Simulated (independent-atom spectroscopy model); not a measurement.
Model calculation of the refractive index n = 1 − δ + i β from Henke atomic scattering factors, independent atoms; the tables cover 30 eV to 30 keV.

The intended calculation: KBaPS₄, density 2.765 g/cm³, photon energy 929.7 eV.

Question: This was typed. What does the program do?

```yaml
formula: K4BaPS
density: 2.765   # g/cm3
photon_energy: 929.7   # eV
```

Answer: It runs and returns δ = 4.851e-04, β = 1.887e-04. The atom counts were typed in reverse order, K₄BaPS for KBaPS₄. The sound input gives δ = 4.805e-04 and β = 1.761e-04.
